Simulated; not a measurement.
MoIr (rock salt), relaxed with PBE (plane waves, PAW): a = 5.1755 Å, b = 5.1755 Å, c = 5.1755 Å, α = 90.00°, β = 90.00°, γ = 90.00°.

* **ΔH_f (eV/atom)**: 0.76
* **B₀ by P(V) fit (GPa)**: 224

The same phase is relaxed and computed with PBEsol in the same code. What are the cell and these values now?

a = 5.1184 Å, b = 5.1184 Å, c = 5.1184 Å, α = 90.00°, β = 90.00°, γ = 90.00°.

ΔH_f (eV/atom): 0.83
B₀ by P(V) fit (GPa): 246

Typed or built starts, not in the databases checked: MoIr, rock salt. Unstable at this level: MoIr, rock salt with PBEsol. All cells were relaxed under the symmetry of their starts (and spin orders); stability against distortions was not tested throughout. Rows with no word on spin ran without spin polarisation. Scalar-relativistic: spin–orbit coupling is off unless named, which matters more the heavier the elements.

Potentials: the earlier of the program's two PAW sets. The files were generated under PBE; for other functionals the program regenerates the frozen cores, and for LDA and PBEsol the local potential too.

The program is a plane-wave DFT code.

Formation energies count from the lowest solids of the elements computed at the same level, not from gases.
